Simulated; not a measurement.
Input file for the program:

Input:
```yaml
crystal:
  lattice:
    - [3.071557541, 0.0, 0.0]
    - [-1.5357787705, 2.6600468597, 0.0]
    - [0.0, 0.0, 3.535942931]
  atoms:
    - { symbol: Mg, position: [0.0, 0.0, 0.0] }
    - { symbol: B, position: [0.6666666667, 0.3333333333, 0.5] }
    - { symbol: B, position: [0.3333333333, 0.6666666667, 0.5] }
kpoints:
  mp_grid: { grid: [15, 15, 12] }
  band_path:
    path:
      - [[0.0, 0.0, 0.0], [0.5, 0.0, 0.0], [0.3333333333, 0.3333333333, 0.0], [0.0, 0.0, 0.0], [0.0, 0.0, 0.5], [0.5, 0.0, 0.5], [0.3333333333, 0.3333333333, 0.5], [0.0, 0.0, 0.5]]  # Γ-M-K-Γ-A-L-H-A
      - [[0.5, 0.0, 0.5], [0.5, 0.0, 0.0]]  # L-M
      - [[0.3333333333, 0.3333333333, 0.5], [0.3333333333, 0.3333333333, 0.0]]  # H-K
    npoints: 12
basis: { xc_grid: 2 }
hamiltonian:
  xc: pbe
  pseudopotentials: { kind: paw }
scf:
  n_extra_bands: 8
  convergence: { dr2_threshold: 0.0000000001 }
  occupations: { method: gaussian, width: 0.05 }
checkpoint: { write: metal.run }
output:
  forces: true
  stress: true
  eigenvalues: true
  cutoff_correction: 700 eV
  dos:
    e_range: [-15.0, 12.0]
    de: 0.05
    nscf_kmesh: { grid: [23, 23, 18] }
    projected: { site_lists: { cell: [B, Mg] } }
```

Output (shortened):

```
Pseudopotential: Mg, paw, valence charge 10
Pseudopotential: B, paw, valence charge 3
Functional definition: PBE
Crystal: 3 atoms, lattice volume = 28.890 Å³
Basis set: ecut = 420 eV, 563 PW (Γ), exchange–correlation on 48×48×48 points (8 copies of the dense FFT grid, shifted against one another)
Bands: 16, of which v1, the nominal top of the filled ones, is band 8 counted from 1 (7 counted from 0)
Symmetry: 24 space group operations
Space group: P6/mmm (ITA 191), of the structure as read, at distance tolerance 3.1e-5 Å
k-points: 189 of 2700
SCF iter   1: F=—  HF=-2236.022872 eV  |F-HF|=—  |Δ(HF+E_count)|=         —  Δρ=1.05e-3  dr2=1.89e-4  ethr=1.77e-3  ⟨swp⟩=5.1  Hψ=15120  notcnv=0  defer=148
preconditioner: auto → none
SCF iter   2: F=—  HF=-2236.023264 eV  |F-HF|=—  |Δ(HF+E_count)|=   3.93e-4  Δρ=6.27e-4  dr2=7.82e-5  ethr=1.18e-6  ⟨swp⟩=2.5  Hψ=6063  notcnv=0  defer=341
SCF iter   3: F=—  HF=-2236.023322 eV  |F-HF|=—  |Δ(HF+E_count)|=   5.75e-5  Δρ=2.20e-4  dr2=6.21e-6  ethr=4.89e-7  ⟨swp⟩=2.0  Hψ=3897  notcnv=0  defer=341
SCF iter   4: F=—  HF=-2236.023318 eV  |F-HF|=—  |Δ(HF+E_count)|=   4.30e-6  Δρ=8.01e-5  dr2=6.55e-7  ethr=3.88e-8  ⟨swp⟩=2.4  Hψ=3994  notcnv=0  defer=341
SCF iter   5: F=—  HF=-2236.023318 eV  |F-HF|=—  |Δ(HF+E_count)|=   6.62e-7  Δρ=2.35e-5  dr2=5.51e-8  ethr=4.10e-9  ⟨swp⟩=2.3  Hψ=3918  notcnv=0  defer=341
SCF iter   6: F=—  HF=-2236.023318 eV  |F-HF|=—  |Δ(HF+E_count)|=   3.75e-8  Δρ=6.29e-6  dr2=4.20e-9  ethr=3.44e-10  ⟨swp⟩=2.0  Hψ=3974  notcnv=0  defer=341
SCF iter   7: F=—  HF=-2236.023318 eV  |F-HF|=—  |Δ(HF+E_count)|=   4.50e-9  Δρ=2.15e-6  dr2=4.49e-10  ethr=2.63e-11  ⟨swp⟩=2.0  Hψ=3343  notcnv=0  defer=341
SCF iter   8: F=-2236.023318 eV  HF=-2236.023318 eV  |F-HF|=4.05e-11  |Δ(HF+E_count)|=  5.61e-10  Δρ=4.55e-7  dr2=1.66e-11  ethr=1.00e-12  ⟨swp⟩=7.6  Hψ=11712  notcnv=0
SCF 1 converged in 8 iterations: F = -2236.023318 eV  dr2 = 1.66e-11
NSCF: frozen V_eff on 111 k-points
NSCF: frozen V_eff on 560 k-points
SCF converged after 8 iterations
Free energy (F): -2236.023318 eV
Harris-Foulkes:  -2236.023318 eV  (|F-HF|=4.05e-11)
Internal energy: -2236.022583 eV  (E = F + TS)
E sigma→0 (E₀):  -2236.022951 eV
Entropy (-TS):   -0.000736 eV (-0.245 meV/atom)
Estimated correction to a cutoff of 700 eV: -0.003554 eV
Fermi energy:    9.274880 eV
--- Per-component energies (eV) ---
  E_band       = -292.844787
  E_kinetic    = 174.031739
  E_local      = -1519.024763  (includes V_loc(G=0)·N_el)
  E_nonlocal   = 118.108027
  E_hartree    = 540.594971
  E_xc         = -94.225416
  E_vxc        = -115.012589  (∫ρ·V_xc dr)
  E_paw        = -448.995309  (= ΣΔE_a)
  E_vpaw       = -32.137270  (= ΣTr[D̂ρ^β])
  E_aug_tail   = -0.000012  (compensation charges beyond the density's cutoff)
  E_ewald      = -1006.511820
  E_smearing   = -0.000736  (= −TS)
  E_closure    =  0.000000  (closes the sum)
  Σ components = -2236.023318   (vs F -2236.023318, Δ=0.00e0)
  [band-id]    e_kinetic+e_local+e_nonlocal+2·e_hartree+e_vxc+e_vpaw+e_augmentation_tail = -292.844926   (vs E_band -292.844787, Δ=-1.40e-4)
--- Forces (eV/Å), atoms counted from 1 ---
  atom   1  Mg     0.00000000     0.00000000     0.00000000
  atom   2  B      0.00000000     0.00000000     0.00000000
  atom   3  B      0.00000000     0.00000000     0.00000000
  max |Σ_I F_I| component: 5.55e-17 eV/Å
--- Stress (GPa, compression-positive) ---
       -0.007839       0.000000       0.000000
        0.000000      -0.007839       0.000000
        0.000000       0.000000       0.007338
  P = ⅓ Tr σ = -0.0028 GPa (-0.028 kbar)
--- Band table (eV; the first three rows and the last of 189) ---
  k-point 0: bands = ["-65.9012", "-32.6494", "-32.6494", "-32.6331", "-3.1630", "6.2676", "9.6834", "9.6834", "10.8279", "15.6869", "15.6869", "17.5347", "19.3040", "22.0831", "25.4376", "25.4376"]
  k-point 1: bands = ["-65.9012", "-32.6493", "-32.6493", "-32.6336", "-3.1034", "5.7861", "9.7059", "9.7059", "11.4490", "15.7062", "15.7062", "17.5217", "19.3032", "22.1406", "24.8657", "24.8657"]
  k-point 2: bands = ["-65.9011", "-32.6493", "-32.6493", "-32.6349", "-2.9295", "4.7818", "9.7686", "9.7686", "12.8708", "15.7604", "15.7604", "17.4863", "19.3013", "22.3072", "23.8151", "23.8151"]
  k-point 188: bands = ["-65.8970", "-32.6773", "-32.6773", "-32.6326", "2.9050", "2.9050", "4.0911", "7.2996", "7.2996", "12.8783", "21.0040", "21.2968", "21.2968", "23.1156", "23.1156", "28.8442"]
```

Cost: very roughly 11 core-seconds on shared cores.

The PBE relaxation kept the symmetry of its start.

Potentials: the later of the program's two PAW sets.

The program is a plane-wave DFT code.
